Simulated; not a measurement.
CdTe (wurtzite, space group No. 186) at seven volumes, the unnamed program at the HSE06 level (PAW), shape and atoms relaxed at each. One row is withheld.

```
V (Å³/atom)  P (GPa)  gap on the k-mesh (eV)
-----------  -------  ----------------------
32.211          4.60                    1.87
33.273          2.80                    1.77
34.335          1.28                    1.65
35.396         -0.01                    1.54
36.458         -1.09                    1.44
37.520         -2.01                    1.34
38.582             ?                       ?
```

Q: Fit the shown pressures and predict the withheld one.

A: Third-order Birch–Murnaghan: P = (3/2)B₀(x^(7/2) − x^(5/2))[1 + (3/4)(B′ − 4)(x − 1)] with x = (V₀/V)^(2/3). Least squares on the six rows gives V₀ = 35.391 Å³/atom, B₀ = 39.34 GPa, B′ = 4.59. At V = 38.582, x = 0.9441 and P = -2.79 GPa. The run itself gave -2.79 GPa.

Q: Do the same for the gap.

A: A parabola in y = ln(V/V₀) gives E_g = 1.55 + (-3.5)y + (0)y² eV; at y = 0.0863 that is 1.24 eV. The run gave 1.24 eV.

Space group P6_3mc (wurtzite). A made-up cell: these elements were put on the sites of a structure type; the Crystallography Open Database copy checked does not list it. It is not the phase usual at ambient conditions (space group No. 216). The HSE06 relaxation kept the symmetry of its start; its stability against distortions is not shown here. Spin–orbit coupling is left out wherever it is not named.

Potentials: the later of the program's two PAW sets.
